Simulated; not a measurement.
An unnamed-code run. Input:

Unnamed-code input:
```yaml
crystal:
  lattice:
    - [3.9694238395, 0.0, 0.0]
    - [0.0, 3.9694238395, 0.0]
    - [0.0, 0.0, 3.9694238395]
  atoms:
    - { symbol: Cs, position: [0.0, 0.0, 0.0] }
    - { symbol: Cl, position: [0.5, 0.5, 0.5] }
kpoints:
  mp_grid: { grid: [7, 7, 7] }
  band_path:
    path:
      - [[0.0, 0.0, 0.0], [0.0, 0.5, 0.0], [0.5, 0.5, 0.0], [0.0, 0.0, 0.0], [0.5, 0.5, 0.5], [0.0, 0.5, 0.0]]  # Γ-X-M-Γ-R-X
      - [[0.5, 0.5, 0.5], [0.5, 0.5, 0.0]]  # R-M
      - [VBM, CBM]
    npoints: 18
basis: { xc_grid: 2 }
hamiltonian:
  xc: lda
  pseudopotentials: { kind: paw }
scf:
  n_extra_bands: 8
  convergence: { dr2_threshold: 0.0000000001 }
  occupations: { method: fixed }
checkpoint: { write: static.run }
output:
  forces: true
  stress: true
  eigenvalues: true
  cutoff_correction: 700 eV
  dos:
    e_range: [-15.0, 12.0]
    de: 0.05
    nscf_kmesh: { grid: [11, 11, 11] }
    projected: { site_lists: { cell: [Cl, Cs] } }
```

Output (shortened):

```
Pseudopotentials: kind: paw
Pseudopotential: Cs, paw, valence charge 9
Pseudopotential: Cl, paw, valence charge 7
Functional definition: SPW92
Crystal: 2 atoms, lattice volume = 62.544 Å³
Basis set: ecut = 420 eV, 1213 PW (Γ), exchange–correlation on 54×54×54 points (8 copies of the dense FFT grid, shifted against one another)
Bands: 16, of which v1, the nominal top of the filled ones, is band 8 counted from 1 (7 counted from 0)
Symmetry: 48 space group operations
Space group: Pm-3m (ITA 221), of the structure as read, at distance tolerance 4.0e-5 Å
k-points: 20 of 343
PAW frozen core: Cs, regenerated for the run's functional, and the local potential with it
PAW frozen core: Cl, regenerated for the run's functional, and the local potential with it
Initial wavefunctions: pseudopotential atomic-orbital guess
Eigensolver: davidson
Functional: x = slater, c = lda
SCF iter   1: F=—  HF=-6552.986920 eV  |F-HF|=—  |Δ(HF+E_count)|=         —  Δρ=5.60e-3  dr2=2.23e-2  ethr=1.77e-3  ⟨swp⟩=4.8  Hψ=1559  notcnv=0  defer=113
all-band conjugate gradients solve this SCF's bands
preconditioner: auto → none
SCF iter   2: F=—  HF=-6552.980325 eV  |F-HF|=—  |Δ(HF+E_count)|=   6.60e-3  Δρ=2.60e-3  dr2=2.43e-3  ethr=1.39e-4  ⟨swp⟩=2.6  Hψ=638  notcnv=0  defer=118
SCF iter   3: F=—  HF=-6552.979761 eV  |F-HF|=—  |Δ(HF+E_count)|=   5.64e-4  Δρ=1.10e-3  dr2=4.70e-4  ethr=1.52e-5  ⟨swp⟩=2.2  Hψ=426  notcnv=0  defer=118
SCF iter   4: F=—  HF=-6552.979669 eV  |F-HF|=—  |Δ(HF+E_count)|=   9.18e-5  Δρ=8.05e-5  dr2=4.00e-6  ethr=2.94e-6  ⟨swp⟩=1.4  Hψ=317  notcnv=0  defer=94
SCF iter   5: F=—  HF=-6552.979669 eV  |F-HF|=—  |Δ(HF+E_count)|=   2.93e-7  Δρ=3.55e-5  dr2=5.32e-7  ethr=2.50e-8  ⟨swp⟩=2.2  Hψ=438  notcnv=0  defer=42
SCF iter   6: F=—  HF=-6552.979669 eV  |F-HF|=—  |Δ(HF+E_count)|=   7.71e-8  Δρ=8.32e-6  dr2=6.09e-8  ethr=3.33e-9  ⟨swp⟩=3.0  Hψ=444  notcnv=0  defer=42
SCF iter   7: F=—  HF=-6552.979669 eV  |F-HF|=—  |Δ(HF+E_count)|=   2.50e-8  Δρ=2.49e-6  dr2=5.83e-9  ethr=3.81e-10  ⟨swp⟩=2.4  Hψ=389  notcnv=0  defer=42
SCF iter   8: F=—  HF=-6552.979669 eV  |F-HF|=—  |Δ(HF+E_count)|=   2.53e-9  Δρ=3.56e-7  dr2=1.04e-10  ethr=3.64e-11  ⟨swp⟩=2.4  Hψ=404  notcnv=0  defer=42
SCF iter   9: F=-6552.979669 eV  HF=-6552.979669 eV  |F-HF|=0.00e0  |Δ(HF+E_count)|=  4.73e-11  Δρ=5.99e-8  dr2=8.31e-13  ethr=1.00e-12  ⟨swp⟩=10.6  Hψ=1995  notcnv=0
SCF 1 converged in 9 iterations: F = -6552.979669 eV  dr2 = 8.31e-13
NSCF: frozen V_eff on 20 k-points
NSCF: frozen V_eff on 20 k-points
NSCF: frozen V_eff on 20 k-points
NSCF: frozen V_eff on 19 k-points
NSCF: frozen V_eff on 4 k-points
NSCF: frozen V_eff on 3 k-points
NSCF: frozen V_eff on 3 k-points
NSCF: frozen V_eff on 3 k-points
NSCF: frozen V_eff on 3 k-points
NSCF: frozen V_eff on 129 k-points
NSCF: frozen V_eff on 56 k-points
SCF converged after 9 iterations
Free energy (F): -6552.979669 eV
Harris-Foulkes:  -6552.979669 eV  (|F-HF|=0.00e0)
Internal energy: -6552.979669 eV  (E = F + TS)
E sigma→0 (E₀):  -6552.979669 eV
Estimated correction to a cutoff of 700 eV: -0.000496 eV
Fermi energy:    3.805790 eV
--- Per-component energies (eV) ---
  E_band       = -41.510273
  E_kinetic    = 305.419353
  E_local      = -383.629780  (includes V_loc(G=0)·N_el)
  E_nonlocal   = 62.836131
  E_hartree    = 122.661648
  E_xc         = -280.254512
  E_vxc        = -250.071400  (∫ρ·V_xc dr)
  E_paw        = -5528.172768  (= ΣΔE_a)
  E_vpaw       = -21.387971  (= ΣTr[D̂ρ^β])
  E_aug_tail   = 0.000098  (compensation charges beyond the density's cutoff)
  E_ewald      = -852.300887
  E_core_change = 0.461048  (= ΣΔE_core)
  E_smearing   =  0.000000  (= −TS)
  E_closure    = 0.000000  (closes the sum)
  Σ components = -6552.979669   (vs F -6552.979669, Δ=0.00e0)
  [band-id]    e_kinetic+e_local+e_nonlocal+2·e_hartree+e_vxc+e_vpaw+e_augmentation_tail = -41.510273   (vs E_band -41.510273, Δ=-5.24e-7)
--- Forces (eV/Å), atoms counted from 1 ---
  atom   1  Cs     0.00000000     0.00000000     0.00000000
  atom   2  Cl     0.00000000     0.00000000     0.00000000
  max |Σ_I F_I| component: 0.0 eV/Å
--- Stress (GPa, compression-positive) ---
        0.002357       0.000000       0.000000
        0.000000       0.002357       0.000000
        0.000000       0.000000       0.002357
  P = ⅓ Tr σ = 0.0024 GPa (0.024 kbar)
  The stress holds the Pulay correction. Without it, at fixed plane waves, as pw.x and ABINIT print it: P = 0.0011 GPa
  The stress includes an estimate of the error left by incomplete SCF convergence (largest component  0.0000 GPa; it does not cover the PAW one-centre terms).
--- Band table (eV; the first three rows and the last of 20) ---
  k-point 0: bands = ["-15.4949", "-8.4863", "-1.8232", "-1.8232", "-1.8232", "3.8058", "3.8058", "3.8058", "8.7978", "8.7978", "9.2164", "14.1339", "14.1339", "14.1339", "17.1709", "17.1709"]
  k-point 1: bands = ["-15.4700", "-8.5048", "-1.9693", "-1.7821", "-1.7821", "3.4546", "3.7381", "3.7381", "8.9512", "9.3591", "9.7915", "13.9132", "13.9132", "14.2702", "15.4535", "17.4152"]
  k-point 2: bands = ["-15.4128", "-8.5513", "-2.2549", "-1.6857", "-1.6857", "2.8014", "3.5793", "3.5793", "9.3817", "10.5903", "11.2385", "13.6678", "13.6678", "13.7667", "14.6546", "16.5165"]
  k-point 19: bands = ["-15.1616", "-8.2904", "-2.5516", "-2.5145", "-2.5145", "2.4168", "2.4168", "2.5702", "12.0563", "12.5499", "12.5499", "14.2461", "14.2461", "14.3694", "17.5054", "17.5054"]
  band table: 16 of 16 bands, residual norms ≤ 1.0e-3 eV
```

Cost: roughly 10 core-seconds on shared cores.

The cell was relaxed with LDA under the symmetry of its start. Scalar-relativistic: spin–orbit coupling is off unless named, which matters more the heavier the elements.

Potentials: the later of the program's two PAW sets.

The unnamed code is a plane-wave DFT program.
